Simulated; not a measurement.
# Data sheet: SiMo (DFT)

SiMo:
```cif
data_MoSi
_chemical_formula_sum 'Mo1 Si1'
_space_group_name_H-M_alt 'P 1'
_space_group_IT_number 1
_cell_length_a 3.01982
_cell_length_b 3.01982
_cell_length_c 3.01982
_cell_angle_alpha 90.000
_cell_angle_beta 90.000
_cell_angle_gamma 90.000
loop_
_space_group_symop_operation_xyz
  'x, y, z'
loop_
_atom_site_label
_atom_site_type_symbol
_atom_site_fract_x
_atom_site_fract_y
_atom_site_fract_z
_atom_site_occupancy
Mo1 Mo 0.00000 0.00000 0.00000 1
Si1 Si 0.50000 0.50000 0.50000 1
```

Space group Pm-3m (No. 221), CsCl type; conventional cell a = b = c = 3.020 Å, α = β = γ = 90.00°.

Method: PBEsol in a plane-wave PAW code. Geometry: relaxed at this level of theory. Other levels are named where they apply.

### Cell and energy

Volume per atom: 13.77 Å³
Density: 7.48 g/cm³
Formation energy from the elements (no fitted shifts): -185 meV/atom

### Electronic structure

Electronic character: metallic (no gap)
Density of states at the Fermi level: 1.4 states/eV per atom (mean over ±0.08 eV)
Gap with spin–orbit coupling: none (metallic)

### Mechanics

Bulk modulus (Birch–Murnaghan fit): 228 GPa
Pressure derivative B′: 4.3
Elastic constants (relaxed ions, GPa): C11 = 275, C12 = 204, C44 = 94.4
Mechanical stability: stable (all eigenvalues of C positive)
Hill bulk and shear moduli: 227 and 63.9 GPa
Young's modulus: 175 GPa
Poisson's ratio: 0.37
Debye temperature from the elastic constants: 410 K

### Phonons

- Highest zone-centre frequency: 289 cm^-1
- Zone-centre stability: no imaginary mode at Γ

A made-up cell: these elements were put on the sites of a structure type; neither database checked (COD, Materials Project) lists it. Its standing as an ambient phase is unchecked. The PBEsol relaxation kept the symmetry of its start. The run is not spin-polarised. As this level gives no gap, shear constants depend on the k-mesh and smearing (Fermi–Dirac, 0.1 eV here). As this level gives no gap, phonon frequencies hold no LO–TO term and depend on the k-mesh and smearing (Fermi–Dirac, 0.1 eV here). The references are the lowest solids computed at this level, not always the standard phases. Spin–orbit coupling is left out wherever it is not named.

Potentials: the earlier of the program's two PAW sets. The files were generated under PBE; for other functionals the program regenerates the frozen cores, and for LDA and PBEsol the local potential too.
